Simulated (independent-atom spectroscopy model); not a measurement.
Model calculation of the angle-resolved photoelectron peak ratio of a uniform film on a substrate, with effective attenuation lengths from TPP-2M inelastic mean free paths (nominal band gaps) corrected for elastic scattering by the single-scattering albedo, Dirac-Hartree-Slater cross sections, magic-angle geometry in the dipole approximation. Angles are from the surface normal. Film Be (1.81 g/cm³) on Si (2.33 g/cm³), photon energy 5414.7 eV, peaks Be 1s (film) and Si 1s (substrate).

Attenuation lengths: 9.58 nm for the film peak in the film, 6.85 nm for the substrate peak in the film and 6.42 nm in the substrate.

Q: The model is R = R∞·[1 − exp(−d/(L_f cos θ))]/exp(−d/(L_s cos θ)), with L_f and L_s the lengths of the film and substrate peaks in the film, and R∞ = 0.01931 the ratio of the two bulk signals. How thick is the film?

| emission angle (°) | film/substrate ratio |
| --- | --- |
| 0 | 0.00771 |
| 10 | 0.00786 |
| 20 | 0.00835 |
| 30 | 0.00929 |
| 40 | 0.0110 |
| 45 | 0.0122 |
| 50 | 0.0140 |
| 55 | 0.0166 |

A: d = 2.9 nm. At normal emission 1 − exp(−d/L_f) = 0.261 and exp(−d/L_s) = 0.655, which gives R ≈ 0.00771.
